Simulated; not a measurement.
Input file for the unnamed code:

Unnamed-code input:
```yaml
crystal:
  lattice:
    - [6.5057879859, 0.0, 0.0]
    - [0.0, 3.6339041935, 0.0]
    - [0.0, 0.0, 4.9903958183]
  atoms:
    - { symbol: Ti, position: [0.6758444109, 0.25, 0.3715496049] }
    - { symbol: Ti, position: [0.3241555891, 0.75, 0.6284503951] }
    - { symbol: Ti, position: [0.8241555891, 0.75, 0.8715496049] }
    - { symbol: Ti, position: [0.1758444109, 0.25, 0.1284503951] }
    - { symbol: Si, position: [0.5440222832, 0.25, 0.8553340436] }
    - { symbol: Si, position: [0.4559777168, 0.75, 0.1446659564] }
    - { symbol: Si, position: [0.9559777168, 0.75, 0.3553340436] }
    - { symbol: Si, position: [0.0440222832, 0.25, 0.6446659564] }
kpoints:
  mp_grid: { grid: [7, 11, 8] }
  band_path:
    path:
      - [[0.0, 0.0, 0.0], [0.5, 0.0, 0.0], [0.5, 0.5, 0.0], [0.0, 0.5, 0.0], [0.0, 0.0, 0.0], [0.0, 0.0, 0.5], [0.5, 0.0, 0.5], [0.5, 0.5, 0.5], [0.0, 0.5, 0.5], [0.0, 0.0, 0.5]]  # Γ-X-S-Y-Γ-Z-U-R-T-Z
      - [[0.5, 0.0, 0.0], [0.5, 0.0, 0.5]]  # X-U
      - [[0.0, 0.5, 0.0], [0.0, 0.5, 0.5]]  # Y-T
      - [[0.5, 0.5, 0.0], [0.5, 0.5, 0.5]]  # S-R
    npoints: 9
hamiltonian:
  xc: r2scan
  pseudopotentials: { paw: { folder: ./paw }, kind: paw }
scf:
  n_extra_bands: 16
  convergence: { dr2_threshold: 0.0000000001 }
  occupations: { method: gaussian, width: 0.05 }
checkpoint: { write: metal.run }
output:
  forces: true
  stress: true
  eigenvalues: true
  cutoff_correction: 700 eV
  dos:
    e_range: [-15.0, 12.0]
    de: 0.05
    nscf_kmesh: { grid: [10, 17, 13] }
    projected: { site_lists: { cell: [Si, Ti] } }
```

Output (shortened):

```
Pseudopotentials: kind: paw
Pseudopotential: Ti, paw, valence charge 12
Pseudopotential: Si, paw, valence charge 4
Functional definition: r2SCAN
Crystal: 8 atoms, lattice volume = 117.980 Å³
Basis set: ecut = 500 eV, 3001 PW (Γ), exchange–correlation on 192×108×160 points (64 copies of the dense FFT grid, shifted against one another)
Bands: 48, of which v1, the nominal top of the filled ones, is band 32 counted from 1 (31 counted from 0)
Symmetry: 8 space group operations
Space group: Pnma (ITA 62), of the structure as read, at distance tolerance 4.9e-5 Å
k-points: 120 of 616
PAW frozen core: Ti, regenerated for the run's functional
PAW frozen core: Si, regenerated for the run's functional
Initial density: superposition of atomic densities (chi_scale 0.1, normalization cell, long waves kept (reshape's long-wave potential 0.00 eV rms))
Initial wavefunctions: pseudopotential atomic-orbital guess
Eigensolver: davidson
Functional: x = r2scan, c = r2scan; τ floored in thin density (d = 2e-4 eV/Å³)
SCF iter   1: F=—  HF=-12580.371622 eV  |F-HF|=—  |Δ(HF+E_count)|=         —  Δρ=5.17e-2  dr2=3.12e0  dr2_τ=1.89e-1  ethr=3.10e-3  ⟨swp⟩=6.1  Hψ=24031  notcnv=0  defer=35
all-band conjugate gradients solve this SCF's bands
preconditioner: auto → Kerker (q_TF=auto, 2.464 Å⁻¹)
SCF iter   2: F=—  HF=-12580.153846 eV  |F-HF|=—  |Δ(HF+E_count)|=   2.18e-1  Δρ=2.00e-2  dr2=3.79e-1  dr2_τ=1.25e-2  ethr=3.10e-3  ⟨swp⟩=3.4  Hψ=11545  notcnv=0  defer=1054
SCF iter   3: F=—  HF=-12580.167517 eV  |F-HF|=—  |Δ(HF+E_count)|=   1.37e-2  Δρ=9.66e-3  dr2=8.74e-2  dr2_τ=1.50e-3  ethr=5.92e-4  ⟨swp⟩=2.1  Hψ=5975  notcnv=0  defer=1054
SCF iter   4: F=—  HF=-12580.174861 eV  |F-HF|=—  |Δ(HF+E_count)|=   7.34e-3  Δρ=1.01e-3  dr2=1.15e-3  dr2_τ=3.00e-5  ethr=1.36e-4  ⟨swp⟩=2.0  Hψ=7493  notcnv=0  defer=1054
SCF iter   5: F=—  HF=-12580.175057 eV  |F-HF|=—  |Δ(HF+E_count)|=   1.96e-4  Δρ=1.81e-4  dr2=4.17e-5  dr2_τ=1.50e-6  ethr=1.80e-6  ⟨swp⟩=2.0  Hψ=6628  notcnv=0  defer=1054
SCF iter   6: F=—  HF=-12580.175066 eV  |F-HF|=—  |Δ(HF+E_count)|=   9.06e-6  Δρ=4.61e-5  dr2=2.45e-6  dr2_τ=7.55e-8  ethr=6.52e-8  ⟨swp⟩=3.0  Hψ=8683  notcnv=0  defer=1054
SCF iter   7: F=—  HF=-12580.175068 eV  |F-HF|=—  |Δ(HF+E_count)|=   1.94e-6  Δρ=8.73e-6  dr2=1.04e-7  dr2_τ=3.07e-9  ethr=3.83e-9  ⟨swp⟩=2.0  Hψ=7606  notcnv=0  defer=1054
SCF iter   8: F=—  HF=-12580.175068 eV  |F-HF|=—  |Δ(HF+E_count)|=   6.25e-8  Δρ=2.15e-6  dr2=4.92e-9  dr2_τ=3.32e-10  ethr=1.62e-10  ⟨swp⟩=2.1  Hψ=6650  notcnv=0  defer=1054
SCF iter  10: F=-12580.175068 eV  HF=-12580.175068 eV  |F-HF|=1.82e-12  |Δ(HF+E_count)|=  2.73e-11  Δρ=1.14e-7  dr2=1.73e-11  dr2_τ=8.11e-13  ethr=1.00e-12  ⟨swp⟩=11.3  Hψ=26807  notcnv=0
SCF 1 converged in 10 iterations: F = -12580.175068 eV  dr2 = 1.73e-11
NSCF: frozen V_eff on 112 k-points
NSCF: frozen V_eff on 378 k-points
SCF converged after 10 iterations
Free energy (F): -12580.175068 eV
Harris-Foulkes:  -12580.175068 eV  (|F-HF|=1.82e-12)
Internal energy: -12580.172620 eV  (E = F + TS)
E sigma→0 (E₀):  -12580.173844 eV
Entropy (-TS):   -0.002448 eV (-0.306 meV/atom)
Estimated correction to a cutoff of 700 eV: -0.017933 eV
Fermi energy:    13.016516 eV
--- Per-component energies (eV) ---
  E_band       = -605.152502
  E_kinetic    = 1297.838325
  E_local      = -3918.373688  (includes V_loc(G=0)·N_el)
  E_nonlocal   = 329.005689
  E_hartree    = 1608.607940
  E_xc         = -667.101594
  E_vxc        = -858.214511  (∫ρ·V_xc dr)
  E_paw        = -6275.941560  (= ΣΔE_a)
  E_vpaw       = -722.562991  (= ΣTr[D̂ρ^β])
  E_aug_tail   = -0.000037  (compensation charges beyond the density's cutoff)
  E_vtau       = 49.938864  (kinetic-family band-sum trace: ∫τ·v_τ [+ j·A + Jᵃ·Aᵃ] dr)
  E_ewald      = -4952.888139
  E_core_change = -1.319558  (= ΣΔE_core)
  E_smearing   = -0.002448  (= −TS)
  E_closure    =  0.000000  (closes the sum)
  Σ components = -12580.175068   (vs F -12580.175068, Δ=0.00e0)
  [band-id]    e_kinetic+e_local+e_nonlocal+2·e_hartree+e_vxc+e_vpaw+e_augmentation_tail+e_vtau = -605.152467   (vs E_band -605.152502, Δ=3.43e-5)
--- Forces (eV/Å), atoms counted from 1 ---
  atom   1  Ti     0.00057603     0.00000000     0.00043106
  atom   2  Ti    -0.00057603     0.00000000    -0.00043106
  atom   3  Ti    -0.00057603     0.00000000     0.00043106
  atom   4  Ti     0.00057603     0.00000000    -0.00043106
  atom   5  Si     0.00073633     0.00000000     0.00001644
  atom   6  Si    -0.00073633     0.00000000    -0.00001644
  atom   7  Si    -0.00073633     0.00000000     0.00001644
  atom   8  Si     0.00073633     0.00000000    -0.00001644
  max |Σ_I F_I| component: 1.73e-18 eV/Å
--- Stress (GPa, compression-positive) ---
        0.001637       0.000000       0.000000
        0.000000       0.002453       0.000000
        0.000000       0.000000      -0.001690
  P = ⅓ Tr σ = 0.0008 GPa (0.008 kbar)
  The stress holds the Pulay correction. Without it, at fixed plane waves, as pw.x and ABINIT print it: P = -0.0741 GPa
  The stress includes an estimate of the error left by incomplete SCF convergence (largest component  0.0000 GPa …
--- Band table (eV; the first three rows and the last of 120) ---
  k-point 0: bands = ["-46.1964", "-46.1767", "-46.1663", "-46.1571", "-21.5186", "-21.5163", "-21.4791", "-21.4473", "-21.4446", "-21.4184", "-21.3972", "-21.3665", "-21.3375", "-21.3334", "-21.3216", "-21.2894", "0.3831", "2.1060", "5.9746", "6.1402", "8.0696", "8.9579", "8.9802", "9.4622", "10.0654", "10.5832", "10.5873", "10.7686", "12.2770", "12.4632", "12.6584", "12.8588", "13.3650", "13.6403", "13.6778", "13.7253", "14.1392", "14.2532", "14.5209", "15.3105", "15.4328", "15.5822", "15.8932", "16.2691", "17.2808", "17.4233", "17.5146", "17.6192"]
  k-point 1: bands = ["-46.1953", "-46.1759", "-46.1676", "-46.1578", "-21.5280", "-21.5049", "-21.4685", "-21.4559", "-21.4443", "-21.4133", "-21.3947", "-21.3696", "-21.3415", "-21.3358", "-21.3214", "-21.2929", "0.4627", "2.0802", "5.8788", "6.2344", "7.5528", "8.9285", "9.4642", "9.5232", "9.9430", "10.4748", "10.7297", "10.8902", "12.3811", "12.5266", "12.6610", "12.7434", "13.2508", "13.5774", "13.7091", "13.8628", "14.0799", "14.2906", "14.4860", "15.0338", "15.5392", "15.6980", "15.7737", "16.2026", "17.2169", "17.2625", "17.4845", "17.7439"]
  k-point 2: bands = ["-46.1921", "-46.1737", "-46.1710", "-46.1597", "-21.5329", "-21.4883", "-21.4770", "-21.4446", "-21.4356", "-21.4114", "-21.3878", "-21.3784", "-21.3525", "-21.3427", "-21.3209", "-21.3016", "0.6904", "1.9787", "5.6895", "6.4417", "6.9250", "8.7530", "9.4867", "9.8399", "10.2156", "10.2184", "10.9933", "11.1980", "12.4244", "12.5904", "12.6371", "12.7474", "12.9454", "13.5824", "13.7411", "14.0091", "14.1179", "14.3593", "14.3859", "14.8291", "15.4110", "15.6378", "15.8699", "15.9263", "16.7993", "17.5089", "17.5748", "17.7538"]
  k-point 119: bands = ["-46.1726", "-46.1726", "-46.1703", "-46.1703", "-21.5216", "-21.5216", "-21.5112", "-21.5112", "-21.4243", "-21.4243", "-21.4020", "-21.4020", "-21.3318", "-21.3318", "-21.3216", "-21.3216", "3.5401", "3.5401", "4.3451", "4.3451", "7.5729", "7.5729", "8.2726", "8.2726", "10.2862", "10.2862", "10.6291", "10.6291", "11.5121", "11.5121", "11.7772", "11.7772", "14.1506", "14.1506", "14.4588", "14.4588", "14.8969", "14.8969", "15.0240", "15.0240", "15.7687", "15.7687", "15.8746", "15.8746", "17.4665", "17.4665", "17.9930", "17.9930"]
  band table: 48 of 48 bands, residual norms ≤ 1.0e-3 eV
```

Cost: about 4 core-minutes (a rough figure) on shared cores.

The workflow started from a Materials Project entry (that database holds measured and hypothetical structures alike); the Crystallography Open Database copy checked does not list it. COD files the formula under space group No. 25, so this cell is another polymorph or a model. Whether it is the stable phase at ambient conditions was not checked. The r²SCAN relaxation kept the symmetry of its start; whether a distortion lowers the energy is not shown. The run is not spin-polarised.

Potentials: the earlier of the program's two PAW sets. The files were generated under PBE; for other functionals the program regenerates the frozen cores, and for LDA and PBEsol the local potential too.

The unnamed code is a plane-wave DFT program.
